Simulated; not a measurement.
A failed SCF run of Fe

System: Fe, a measured crystal structure (space group Im-3m); the cell holds 1 atom. The computed pressure is over 10 GPa in size, so the cell is far from the computed equilibrium volume. Source: COD entry 2300200, which need not be the ambient phase.

The calculation used a development build ahead of 0.2.0, DFT, LDA, PAW, plane waves, scalar-relativistic.

```yaml
crystal:
  lattice:
    - [-1.42016333, 1.42016333, 1.42016333]
    - [1.42016333, -1.42016333, 1.42016333]
    - [1.42016333, 1.42016333, -1.42016333]
  atoms:
    - { symbol: Fe, position: [0.0, 0.0, 0.0], spin: 4.0 }
magnetization:
  spin_polarized: true
hamiltonian:
  xc: lda
  pseudopotentials: { kind: paw }
basis:
  ecutwfc: 420
kpoints:
  mp_grid: { grid: [15, 15, 15] }
scf:
  occupations: { method: fermi_dirac, width: 0.1 }
  lower_state_search: "off"
  algorithm: density_mixing
  max_iter: 50
  mixing: { algorithm: anderson, ndim: 1, beta: 0.5, preconditioner: none }
output:
  forces: true
  stress: true
```

The starting density is a sum of atomic densities.

With one magnetic atom in the cell its copies can only be parallel; orders in a larger cell may lie lower. Only one magnetic start was run, with no search, so the state need not be the lowest.

Command:
```sh
dft run input.yaml --threads 2 --pin off --max-ram 5120MiB --backend cpu --events-out ev --progress --plain --runs-dir out
```

Time: 14 s on 2 threads of Arm Neoverse N1, on a shared host, peak memory 0.24 GiB.

```tsv
iteration	Harris–Foulkes energy + 4420 (eV)	largest residual (eV)	M (μB)	absolute moment (μB)
1	0.4153	1.21e+00	2.69	2.73
2	0.4721	1.56e-01	2.40	2.53
3	0.1119	3.76e-01	2.31	2.40
4	0.2973	3.71e-01	2.28	2.37
5	0.1129	5.65e-01	2.22	2.29
6	0.2628	6.34e-01	2.23	2.30
10	0.1886	8.90e-01	2.21	2.27
14	0.1241	1.21e+00	2.22	2.27
19	-0.4165	2.08e+00	2.07	2.12
23	-0.6759	3.02e+00	2.04	2.09
28	-0.9345	4.55e+00	2.35	2.39
32	-1.2344	5.80e+00	2.37	2.40
37	-1.5915	7.18e+00	2.02	2.07
41	-1.7935	8.10e+00	2.01	2.06
46	-1.4661	8.91e+00	2.36	2.39
47	-2.3207	9.08e+00	1.94	1.97
48	-2.0825	9.26e+00	2.38	2.41
49	-2.1715	9.35e+00	1.99	2.03
50	-1.6305	9.41e+00	2.36	2.39
```

The run ends with: did not converge after 50 iterations: dr2 = 9.41e0 (threshold 1.00e-7), under the density mixer `anderson` [...]

Q: Diagnose the failure and say what to change.

A: The setting at fault is “linear mixing, β 0.5, no preconditioner”: with the default settings (MSR1 mixing, preconditioner none) the same cell converges in 8 iterations, spin-polarised, site moments Fe1 2.17 μB, total 2.16 μB per cell, no gap on the k-mesh. Changes that cure it: a switch to direct minimisation allowed after 20 iterations, with a limit of 50 (25 iterations); mixing history raised to 8 (13 iterations). Makes the iteration stable but too slow for the limit: β lowered to 0.125 (not converged after 50 iterations); Kerker preconditioner added (not converged after 50 iterations).
